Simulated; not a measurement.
According to PBE+D3(BJ) (plane waves, PAW), Li in the 9R (Sm type) structure (R-3m) relaxes to a = 2.956 Å, c = 21.713 Å. Li on 6c has 12 nearest neighbours from 2.95 Å (anticuboctahedral); Li on 3a has 12 nearest neighbours from 2.95 Å (cuboctahedral).

Electronic character: metallic (no gap).

The first step of the workflow began from a Materials Project structure, measured or hypothetical; the Crystallography Open Database files this formula in space group No. 166, but the cells were not matched. It is not the phase usual at ambient conditions (space group No. 229). The cell was relaxed with PBE+D3(BJ) under the symmetry of its start; its stability against distortions is not shown here. The pairwise dispersion correction was not fitted to metals. Axis ratios of metals converge slowly with the k-mesh, so a and c are less sure than the volume.

Potentials: the later of the program's two PAW sets.
